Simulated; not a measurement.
hypothetical Ta (diamond)

```yaml
crystal:
  lattice:
    - [0.00000, 3.00173, 3.00173]
    - [3.00173, 0.00000, 3.00173]
    - [3.00173, 3.00173, 0.00000]
  atoms:
    - { symbol: Ta, position: [0.75000, 0.75000, 0.75000] }
    - { symbol: Ta, position: [0.50000, 0.50000, 0.50000] }
```

These are PBEsol (plane waves to 420 eV, PAW, scalar-relativistic) values and carry that method's errors. Harmonic phonons by density-functional perturbation theory on a 14×14×14 k mesh, in cm⁻¹ and rounded to 5; i marks imaginary ones, q is in fractions of the reciprocal vectors of the cell shown, and the three acoustic modes at Γ are left out. The program warned that its band solver left a few bands short of their tolerance. Spin-orbit coupling is left out, though Ta is heavy. Ta is run without spin polarisation. Ta was placed on the diamond prototype; in this space group it isn't among the measured cells at hand, so it is a hypothetical phase, unless it forms under other conditions; the measured ambient cells at hand have space group No. 229. Ta was relaxed with its symmetry unable to fall.

**Question.** Does any mode at Γ, L = (0.5, 0.0, 0.0), X = (0.5, 0.5, 0.0) come out imaginary?

**Answer.** Unstable at this level: the lowest mode is 120i cm⁻¹ at L = (0.5, 0.0, 0.0).

**Question.** List the wavenumbers at Γ, L = (0.5, 0.0, 0.0), X = (0.5, 0.5, 0.0), with degeneracies.

**Answer.** 
```tsv
q	wavenumbers (cm⁻¹)
Γ	75 (×3)
L = (0.5, 0.0, 0.0)	120i, 60i (×2), 110 (×2), 110
X = (0.5, 0.5, 0.0)	110i (×2), 50 (×2), 140 (×2)
```
